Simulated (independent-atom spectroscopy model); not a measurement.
**Ca₂Bi: photoelectron survey**

Material: Ca₂Bi, density 5.212 g/cm³ (from a cell in the Crystallography Open Database). Simulated without chemical shifts from Dirac-Slater cross sections, dipole angular factors and TPP-2M paths; analyser transmission is flat. The TPP-2M gap parameter is set to 0, which shortens the paths if the solid is an insulator. Listed are full shells bound by more than 14 eV, with kinetic energy above 150 eV and area above 1 % of the strongest (a doublet is listed only if both partners pass the cuts on binding and kinetic energy, and then whole if its stronger partner passes 1 %); Auger lines and the 2s levels of N, O and F are left out, and shallow levels are bands in real solids.

Conditions: photon energy 1486.7 eV, 45° between source and analyser.

Peaks as binding energy (eV) (assignment, relative intensity): 23.8 (Bi 5d5/2, 13.2), 25.4 (Ca 3p, 7.6), 26.9 (Bi 5d3/2, 9.4), 44.3 (Ca 3s, 4.7), 92.6 (Bi 5p3/2, 10.0), 119.0 (Bi 5p1/2, 3.7), 157.0 (Bi 4f7/2, 100.0), 159.3 (Bi 5s, 3.6), 162.3 (Bi 4f5/2, 78.4), 346.2 (Ca 2p3/2, 40.5), 349.7 (Ca 2p1/2, 20.8), 438.4 (Ca 2s, 27.3), 440.1 (Bi 4d5/2, 80.0), 464.0 (Bi 4d3/2, 54.5), 678.8 (Bi 4p3/2, 31.7), 805.2 (Bi 4p1/2, 9.0), 939.0 (Bi 4s, 6.7).
